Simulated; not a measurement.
**Question.** Name crystals whose computed values (LDA (plane waves, PAW)) fall in these windows: Θ_D (K) 230 to 290; G_Hill (GPa) 60 to 75; B₀ by P(V) fit (GPa) 180 to 240.

**Answer.** 

| crystal | Θ_D (K) | G_Hill (GPa) | B₀ by P(V) fit (GPa) |
|---|---|---|---|
| Ta, bcc (W type) | 255 | 67.6 | 219 |
Others may fit too.

The cell was relaxed under the symmetry of its start. Named crystals with no word on spin ran without spin polarisation. Spin–orbit coupling is left out wherever it is not named.

Potentials: the earlier of the program's two PAW sets. The files were generated under PBE; for other functionals the program regenerates the frozen cores, and for LDA and PBEsol the local potential too.
